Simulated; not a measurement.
**C4H as a free-standing sheet: computed properties**

C4H:
```xyz
10
Lattice="2.5278 0.0000 0.0000 -1.2639 2.1892 0.0000 0.0000 0.0000 44.0000" Properties=species:S:1:pos:R:3 pbc="T T F"
C      0.0000     1.4594    18.6714
C      1.2639     0.7297    19.1588
C      1.2639     0.7297    20.7122
C      0.0000     0.0000    21.2264
C      0.0000     0.0000    22.7736
C      0.0000     1.4594    23.2878
C      0.0000     1.4594    24.8412
C      1.2639     0.7297    25.3286
H      0.0000     1.4594    17.5623
H      1.2639     0.7297    26.4377
```
Free-standing layer in the xy plane with vacuum along z and no interaction between images.

Method: DFT-PBE with PAW potentials. Lattice and atoms are relaxed at this level; other levels are named.

**Structure**

- In-plane lattice: a = 2.528 Å
- Distance between the outermost nuclei: 8.88 Å

**Electronic structure**

- Band gap: 2.79 eV (direct)
- Valence-band maximum: at Γ
- Conduction-band minimum: at Γ
- Ionisation potential (Kohn–Sham): 3.69 eV
- Electron affinity (Kohn–Sham): 0.89 eV
- Electron effective mass, in the valley at Γ: 1.2 mₑ

Space group P-3m1 (diamond (111) sheet of 4 bilayers). The layer was typed in or built on a layer type; whether it exists free-standing was not checked. The PBE relaxation kept the symmetry of its start; its stability against distortions is not shown here.

Potentials: the later of the program's two PAW sets.
